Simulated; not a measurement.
Consider the following.

LaBr₂:
```yaml
crystal:
  lattice:
    - [4.12822, 0.00000, 0.00000]
    - [-2.06411, 3.57514, 0.00000]
    - [0.00000, 0.00000, 14.41606]
  atoms:
    - { symbol: La, position: [0.00000, 0.00000, 0.75000] }
    - { symbol: La, position: [0.00000, 0.00000, 0.25000] }
    - { symbol: Br, position: [0.33333, 0.66667, 0.11653] }
    - { symbol: Br, position: [0.66667, 0.33333, 0.88347] }
    - { symbol: Br, position: [0.66667, 0.33333, 0.61653] }
    - { symbol: Br, position: [0.33333, 0.66667, 0.38347] }
```

This is the r²SCAN-relaxed structure. The run started spin-polarised and ended ferromagnetic.

**Question.** All from r²SCAN (plane waves, PAW), unless another level is named. Predict the smallest direct gap on the standard path.

**Answer.** 1.17 eV.

**Question.** What about the valence-band maximum?

**Answer.** at Γ.

**Question.** What about the conduction-band minimum?

**Answer.** on the Γ–M line, 84 % of the way from Γ (6 equivalent valleys).

Space group P6_3/mmc. The first step of the workflow began from a Materials Project structure, measured or hypothetical; the Crystallography Open Database files this formula in space group No. 194, but the cells were not matched. Its standing as an ambient phase is unchecked. Symmetry was held in the r²SCAN relaxation; whether a distortion lowers the energy is not shown. Spin order of the final state: ferromagnetic, chosen from 5 collinear starts compared on coarse meshes (ties went to the first, and starts can fall back to one state), not a proven ground state: the order with neighbouring La layers antiparallel ties with it in energy and has a larger gap on the coarse mesh. Other orbital occupations within this spin state were not tried. No Hubbard U is applied. A crystal of weakly bound layers computed without a dispersion correction: the cell and the soft elastic constants depend strongly on that. Scalar-relativistic: spin–orbit coupling is off unless named, which matters more the heavier the elements.

Potentials: the later of the program's two PAW sets.
